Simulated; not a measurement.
ErAg:
```
CELL_PARAMETERS angstrom
      3.59473     0.00000     0.00000
      0.00000     3.59473     0.00000
      0.00000     0.00000     3.59473
ATOMIC_POSITIONS crystal
  Ag 0.00000 0.00000 0.00000
  Er 0.50000 0.50000 0.50000
```
Starting moments (μB, in the order of the atoms Ag Er): 0.0 2.8.

Relaxed with r²SCAN. Special points in fractions of this cell's reciprocal vectors: Γ (0.000, 0.000, 0.000); X (0.000, 0.500, 0.000); M (0.500, 0.500, 0.000); R (0.500, 0.500, 0.500).

List the band energies nearest the Fermi level at these points for plane-wave PAW r²SCAN.

In eV from the Fermi level; about four levels below and three above (degenerate sets whole), none deeper than 8.9 eV; points with the same levels are listed once.

```csv
k,below,above
Γ ↑,-4.44 -4.44 -4.44 -4.41,0.89 0.89 5.04 5.04 5.04
X ↑,-4.33 -4.25 -3.56 -2.64,0.52 1.93 1.93
M ↑,-4.44 -4.44 -4.40 -2.37,0.29 0.29 1.11
R ↑,-4.44 -4.44 -4.44 -1.50 -1.50 -1.50,2.54 6.33 6.33
Γ ↓,-3.32 -3.32 -3.32 -3.32,0.15 0.15 0.15
X ↓,-3.25 -3.25 -3.25 -2.52,0.16 0.21 0.25
M ↓,-3.27 -2.29 -0.14 -0.07,0.26 0.71 0.72
R ↓,-3.32 -3.32 -3.32 -1.36 -1.36 -1.36,0.22 0.22 0.22
```

Space group Pm-3m (CsCl type). The workflow started from an entry of the Crystallography Open Database (COD). Whether it is the stable phase at ambient conditions was not checked. The cell was relaxed with r²SCAN under the symmetry of its start; its stability against distortions is not shown here. Spin order of the final state: ferromagnetic, the only order run, not a proven ground state. Caveat: open 4f shells can settle in a state that is not the lowest. Other orbital occupations within this spin state were not tried. No Hubbard U is applied. Scalar-relativistic: spin–orbit coupling is off unless named, which matters more the heavier the elements.

Potentials: the later of the program's two PAW sets.
